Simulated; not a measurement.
Ga$_{2}$O$_{3}$ in space group C2/m (No. 12; Pearson symbol mS20) at seven volumes, DFT-PBE with PAW potentials, shape and atoms relaxed at each. One row is withheld.

```
V (Å³/atom)  P (GPa)  gap on the k-mesh (eV)
-----------  -------  ----------------------
9.978          17.24                    2.75
10.307         10.80                    2.50
10.636          5.03                    2.26
10.964          0.01                    2.02
11.293         -4.31                    1.80
11.622         -8.01                    1.59
11.951             ?                       ?
```

### Question
Fit the shown pressures and predict the withheld one.

### Answer
P = (3/2)B₀(x^(7/2) − x^(5/2))[1 + (3/4)(B′ − 4)(x − 1)] with x = (V₀/V)^(2/3). Least squares on the six rows gives V₀ = 10.968 Å³/atom, B₀ = 154 GPa, B′ = 3.57. At V = 11.951, x = 0.9444 and P = -11.33 GPa. The run itself gave -11.12 GPa.

### Question
Do the same for the gap.

### Answer
A parabola in y = ln(V/V₀) gives E_g = 2.02 + (-7.6)y + (2)y² eV; at y = 0.0858 that is 1.38 eV. The run gave 1.38 eV.

The cell was relaxed with PBE under the symmetry of its start. Spin–orbit coupling is left out wherever it is not named.

Potentials: the earlier of the program's two PAW sets.
